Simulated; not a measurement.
Input:

Input:
```yaml
crystal:
  lattice:
    - [4.4340500207, 0.0, 0.0]
    - [0.0, 4.4340500207, 0.0]
    - [0.0, 0.0, 3.1347111033]
  atoms:
    - { symbol: Ir, position: [0.5, 0.5, 0.5] }
    - { symbol: Ir, position: [0.0, 0.0, 0.0] }
    - { symbol: O, position: [0.691039277, 0.691039277, 0.0] }
    - { symbol: O, position: [0.308960723, 0.308960723, 0.0] }
    - { symbol: O, position: [0.808960723, 0.191039277, 0.5] }
    - { symbol: O, position: [0.191039277, 0.808960723, 0.5] }
kpoints:
  mp_grid: { grid: [9, 9, 13] }
basis: { xc_grid: 2 }
hamiltonian:
  xc: lda
  pseudopotentials: { paw: { folder: ./paw }, kind: paw }
scf:
  occupations: { method: gaussian, width: 0.05 }
relax:
  f_tol: 0.002
  max_steps: 60
  cell: { stress_tol: 0.03 }
output: { eigenvalues: true }
```

Output (shortened):

```
Pseudopotential: Ir, paw, valence charge 17
Pseudopotential: O, paw, valence charge 6
Functional definition: SPW92
Crystal: 6 atoms, lattice volume = 61.631 Å³
Basis set: ecut = 420 eV, 1195 PW (Γ), exchange–correlation on 60×60×48 points (8 copies of the dense FFT grid, shifted against one another)
Bands: 35, of which v1, the nominal top of the filled ones, is band 29 counted from 1 (28 counted from 0)
Symmetry: 16 space group operations
Space group: P42/mnm (ITA 136), of the structure as read, at distance tolerance 4.0e-5 Å
k-points: 105 of 1053
SCF iter   1: F=—  HF=-25545.946577 eV  |F-HF|=—  |Δ(HF+E_count)|=         —  Δρ=9.25e-2  dr2=1.96e0  ethr=3.10e-3  ⟨swp⟩=6.0  Hψ=13763  notcnv=0
preconditioner: auto → Kerker (q_TF=auto, 2.701 Å⁻¹)
SCF iter   2: F=—  HF=-25545.645648 eV  |F-HF|=—  |Δ(HF+E_count)|=   3.01e-1  Δρ=4.97e-2  dr2=5.92e-1  ethr=3.10e-3  ⟨swp⟩=2.0  Hψ=5008  notcnv=0  defer=81
SCF iter   3: F=—  HF=-25545.527492 eV  |F-HF|=—  |Δ(HF+E_count)|=   1.18e-1  Δρ=5.60e-3  dr2=1.96e-2  ethr=1.02e-3  ⟨swp⟩=2.7  Hψ=6389  notcnv=0  defer=116
SCF iter   4: F=—  HF=-25545.524927 eV  |F-HF|=—  |Δ(HF+E_count)|=   2.57e-3  Δρ=1.50e-3  dr2=2.27e-3  ethr=3.38e-5  ⟨swp⟩=1.0  Hψ=4517  notcnv=0  defer=115
SCF iter   5: F=—  HF=-25545.524539 eV  |F-HF|=—  |Δ(HF+E_count)|=   3.87e-4  Δρ=4.71e-4  dr2=1.64e-4  ethr=3.91e-6  ⟨swp⟩=2.3  Hψ=5428  notcnv=0  defer=115
SCF iter   6: F=—  HF=-25545.524527 eV  |F-HF|=—  |Δ(HF+E_count)|=   1.26e-5  Δρ=1.33e-4  dr2=1.31e-5  ethr=2.83e-7  ⟨swp⟩=2.4  Hψ=5804  notcnv=0  defer=115
SCF iter   7: F=—  HF=-25545.524526 eV  |F-HF|=—  |Δ(HF+E_count)|=   8.38e-7  Δρ=3.03e-5  dr2=4.80e-7  ethr=2.27e-8  ⟨swp⟩=2.0  Hψ=5818  notcnv=0  defer=115
SCF iter   8: F=-25545.524526 eV  HF=-25545.524526 eV  |F-HF|=1.18e-9  |Δ(HF+E_count)|=   1.04e-8  Δρ=5.55e-6  dr2=1.04e-8  ethr=1.72e-10  ⟨swp⟩=9.3  Hψ=13971  notcnv=0
SCF 1 converged in 8 iterations: F = -25545.524526 eV  dr2 = 1.04e-8
relax step   1: F+E_penalty+E_count = -25545.52452580 eV  Δ(F+E_penalty+E_count) = +0.000e0 eV  max|allowed force component| = 1.651e-2 eV/Å  Δτ_max = 0.0000 Å  P = +0.012 GPa  Ω = 61.631 Å³  (8 SCF iters, dr2 threshold 1.00e-7 eV, accepted)
Crystal: 6 atoms, lattice volume = 61.623 Å³
iter 1 solved again at ethr=2.61e-8 eV; its pass at ethr=3.10e-3 eV (dr2=1.51e-5 eV) is discarded
SCF iter   1: F=—  HF=-25545.524644 eV  |F-HF|=—  |Δ(HF+E_count)|=         —  Δρ=3.55e-4  dr2=2.70e-5  ethr=2.61e-8  ⟨swp⟩=3.0  Hψ=17195  notcnv=0
preconditioner: auto → LDOS
SCF iter   2: F=—  HF=-25545.524640 eV  |F-HF|=—  |Δ(HF+E_count)|=   3.95e-6  Δρ=1.62e-4  dr2=9.70e-6  ethr=2.61e-8  ⟨swp⟩=2.0  Hψ=6721  notcnv=0
SCF iter   3: F=—  HF=-25545.524636 eV  |F-HF|=—  |Δ(HF+E_count)|=   4.02e-6  Δρ=2.25e-5  dr2=1.31e-7  ethr=1.67e-8  ⟨swp⟩=2.0  Hψ=6293  notcnv=0
SCF iter   4: F=-25545.524636 eV  HF=-25545.524636 eV  |F-HF|=9.27e-9  |Δ(HF+E_count)|=   3.31e-8  Δρ=5.06e-6  dr2=1.13e-8  ethr=9.93e-11  ⟨swp⟩=4.0  Hψ=12044  notcnv=0
SCF 2 converged in 4 iterations: F = -25545.524636 eV  dr2 = 1.13e-8
relax step   2: F+E_penalty+E_count = -25545.52463634 eV  Δ(F+E_penalty+E_count) = -1.105e-4 eV  max|allowed force component| = 3.018e-3 eV/Å  Δτ_max = 0.0012 Å  P = -0.016 GPa  Ω = 61.623 Å³  energy of the carried Pulay correction = +3.437e-5 eV  (4 SCF …
Crystal: 6 atoms, lattice volume = 61.623 Å³
iter 1 solved again at ethr=4.11e-10 eV; its pass at ethr=3.10e-3 eV (dr2=2.38e-7 eV) is discarded
SCF iter   1: F=—  HF=-25545.524642 eV  |F-HF|=—  |Δ(HF+E_count)|=         —  Δρ=4.44e-5  dr2=5.06e-7  ethr=4.11e-10  ⟨swp⟩=3.0  Hψ=17114  notcnv=0
preconditioner: auto → LDOS
SCF iter   2: F=—  HF=-25545.524642 eV  |F-HF|=—  |Δ(HF+E_count)|=   8.80e-8  Δρ=1.92e-5  dr2=1.68e-7  ethr=4.11e-10  ⟨swp⟩=2.1  Hψ=6713  notcnv=0
SCF iter   3: F=-25545.524641 eV  HF=-25545.524641 eV  |F-HF|=2.29e-9  |Δ(HF+E_count)|=   7.20e-8  Δρ=2.91e-6  dr2=3.28e-9  ethr=4.77e-11  ⟨swp⟩=3.0  Hψ=15983  notcnv=0
SCF 3 converged in 3 iterations: F = -25545.524641 eV  dr2 = 3.28e-9
relax step   3: F+E_penalty+E_count = -25545.52464149 eV  Δ(F+E_penalty+E_count) = -5.148e-6 eV  max|allowed force component| = 3.275e-4 eV/Å  Δτ_max = 0.0000 Å  P = +0.002 GPa  Ω = 61.623 Å³  energy of the carried Pulay correction = +3.517e-5 eV  (3 SCF …
Crystal: 6 atoms, lattice volume = 61.623 Å³
iter 1 solved again at ethr=6.22e-8 eV; its pass at ethr=3.10e-3 eV (dr2=3.61e-5 eV) is discarded
SCF iter   1: F=—  HF=-25545.524588 eV  |F-HF|=—  |Δ(HF+E_count)|=         —  Δρ=8.16e-6  dr2=7.91e-9  ethr=6.22e-8  ⟨swp⟩=3.5  Hψ=23928  notcnv=0
preconditioner: auto → LDOS
SCF iter   2: F=—  HF=-25545.524587 eV  |F-HF|=—  |Δ(HF+E_count)|=   1.10e-6  Δρ=3.02e-6  dr2=3.09e-9  ethr=1.36e-11  ⟨swp⟩=3.2  Hψ=8272  notcnv=0
SCF iter   3: F=—  HF=-25545.524587 eV  |F-HF|=—  |Δ(HF+E_count)|=   1.06e-9  Δρ=4.97e-7  dr2=5.30e-11  ethr=5.33e-12  ⟨swp⟩=2.1  Hψ=5769  notcnv=0
SCF iter   4: F=-25545.524587 eV  HF=-25545.524587 eV  |F-HF|=7.28e-12  |Δ(HF+E_count)|=    0.00e0  Δρ=9.75e-8  dr2=3.07e-12  ethr=1.00e-12  ⟨swp⟩=6.7  Hψ=17428  notcnv=0
SCF 4 converged in 4 iterations: F = -25545.524587 eV  dr2 = 3.07e-12
relax step   4: F+E_penalty+E_count = -25545.52458683 eV  Δ(F+E_penalty+E_count) = +5.466e-5 eV  max|allowed force component| = 3.215e-4 eV/Å  Δτ_max = 0.0000 Å  P = +0.001 GPa  Ω = 61.623 Å³  stress off target by 2.60e-2 GPa  SCF on the basis re-selected at …
basis re-selected at this cell: Δ(F+E_penalty+E_count) = +5.466e-5 eV, ΔP = -0.002 GPa vs the last step
the relaxation is at rest under the 16 symmetry operations that the run kept from its start: a minimum is not shown …
SCF converged after 4 iterations
Stability not checked: this state was not tested for a lower state beside it, because too few of the mixer's solves of this state at the end of the SCF gave a …
Free energy (F): -25545.524587 eV
Harris-Foulkes:  -25545.524587 eV  (|F-HF|=7.28e-12)
Internal energy: -25545.520757 eV  (E = F + TS)
E sigma→0 (E₀):  -25545.522672 eV
Entropy (-TS):   -0.003830 eV (-0.638 meV/atom)
Fermi energy:    14.977409 eV
--- Per-component energies (eV) ---
  E_band       = -441.194695
  E_kinetic    = 1748.488091
  E_local      = -4418.669490  (includes V_loc(G=0)·N_el)
  E_nonlocal   = 614.182194
  E_hartree    = 1616.602645
  E_xc         = -735.195570
  E_vxc        = -869.330520  (∫ρ·V_xc dr)
  E_paw        = -18594.592681  (= ΣΔE_a)
  E_vpaw       = -749.074377  (= ΣTr[D̂ρ^β])
  E_aug_tail   = 0.004025  (compensation charges beyond the density's cutoff)
  E_ewald      = -5777.551023
  E_core_change = 1.211052  (= ΣΔE_core)
  E_smearing   = -0.003830  (= −TS)
  E_closure    = 0.000000  (closes the sum)
  Σ components = -25545.524587   (vs F -25545.524587, Δ=0.00e0)
  [band-id]    e_kinetic+e_local+e_nonlocal+2·e_hartree+e_vxc+e_vpaw+e_augmentation_tail = -441.194787   (vs E_band -441.194695, Δ=-9.16e-5)
--- Forces (eV/Å), atoms counted from 1 ---
  atom   1  Ir     0.00000000     0.00000000     0.00000000
  atom   2  Ir     0.00000000     0.00000000     0.00000000
  atom   3  O     -0.00032147    -0.00032147     0.00000000
  atom   4  O      0.00032147     0.00032147     0.00000000
  atom   5  O      0.00032147    -0.00032147     0.00000000
  atom   6  O     -0.00032147     0.00032147     0.00000000
  max |Σ_I F_I| component: 1.04e-17 eV/Å
--- Stress (GPa, compression-positive) ---
        0.013905       0.000000       0.000000
        0.000000       0.013905       0.000000
        0.000000       0.000000      -0.026049
  P = ⅓ Tr σ = 0.0006 GPa (0.006 kbar)
--- Band table (eV; the first three rows and the last of 105) ---
  k-point 0: bands = ["-78.6506", "-78.6487", "-35.5286", "-35.5286", "-35.4369", "-35.4161", "-35.2356", "-35.2356", "-6.4764", "-5.1589", "-3.8549", "-3.8549", "4.6088", "4.8267", "6.4985", "6.4985", "6.5617", "9.4570", "9.7883", "9.7883", "11.1084", …
  k-point 1: bands = ["-78.6504", "-78.6485", "-35.5280", "-35.5280", "-35.4439", "-35.4237", "-35.2347", "-35.2347", "-6.4124", "-5.1208", "-3.8955", "-3.8955", "4.6936", "4.8895", "6.5478", "6.5478", "6.6257", "9.2067", "9.8426", "9.8426", "10.6945", …
  k-point 2: bands = ["-78.6498", "-78.6481", "-35.5264", "-35.5264", "-35.4632", "-35.4448", "-35.2322", "-35.2322", "-6.2285", "-5.0183", "-4.0057", "-4.0057", "4.9413", "5.0687", "6.6866", "6.6866", "6.8162", "8.6122", "9.9415", "9.9796", "9.9796", …
  k-point 104: bands = ["-78.6464", "-78.6464", "-35.5522", "-35.5509", "-35.5191", "-35.5176", "-35.2203", "-35.2203", "-4.8022", "-4.7319", "-4.6254", "-4.5542", "6.1580", "6.2525", "6.5332", "6.6008", "7.1475", "7.3770", "9.0378", "9.0495", "10.3168", …
--- Relaxed structure (3 steps of the walk, 3 accepted, 1 SCFs on fresh bases) ---
  F+E_penalty+E_count = -25545.52458683 eV   max|allowed force component| = 3.215e-4 eV/Å   (the final SCF, on the basis selected at the relaxed cell)
  cell:  # Å, volume = 61.6226 Å³
    - [4.432343777894218, 0.0, 0.0]
    - [0.0, 4.432343777894218, 0.0]
    - [0.0, 0.0, 3.1366996900697535]
  atoms:
    - { symbol: Ir, position: [0.5, 0.5, 0.5] }
    - { symbol: Ir, position: [0.0, 0.0, 0.0] }
    - { symbol: O, position: [0.6908575723272606, 0.6908575723272606, 0.0] }
    - { symbol: O, position: [0.3091424276727393, 0.3091424276727393, 0.0] }
    - { symbol: O, position: [0.8091424276727395, 0.1908575723272607, 0.5] }
    - { symbol: O, position: [0.1908575723272607, 0.8091424276727395, 0.5] }
```

Cost: roughly 24 core-seconds on shared cores.

Space group P4_2/mnm (rutile). Symmetry was held in the LDA relaxation. No spin polarisation was allowed. Spin–orbit coupling is left out wherever it is not named.

Potentials: the earlier of the program's two PAW sets. The files were generated under PBE; for other functionals the program regenerates the frozen cores, and for LDA and PBEsol the local potential too.

The program is a plane-wave DFT code.
